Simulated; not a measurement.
Data:

SiC:
```xyz
2
Lattice="0.0000 2.1746 2.1746 2.1746 0.0000 2.1746 2.1746 2.1746 0.0000" Properties=species:S:1:pos:R:3 pbc="T T T"
Si     3.2619     3.2619     3.2619
C      0.0000     0.0000     0.0000
```

This is the HSE06-relaxed structure.

Task: All from HSE06 (plane waves, PAW), unless another level is named. Predict the band gap.

Result: 2.22 eV (indirect).

Task: Give the smallest direct gap on the standard path.

Result: 5.73 eV.

Task: Predict the conduction-band minimum.

Result: at X (3 equivalent valleys).

Task: And the valence-band maximum?

Result: at Γ.

Space group F-43m (zinc blende). The HSE06 relaxation kept the symmetry of its start. The hybrid was solved on a coarse mesh, the path and, where they were found, the r²SCAN edge points; its band edges are the extreme levels among these.

Potentials: the earlier of the program's two PAW sets. The files were generated under PBE; for other functionals the program regenerates the frozen cores, and for LDA and PBEsol the local potential too.
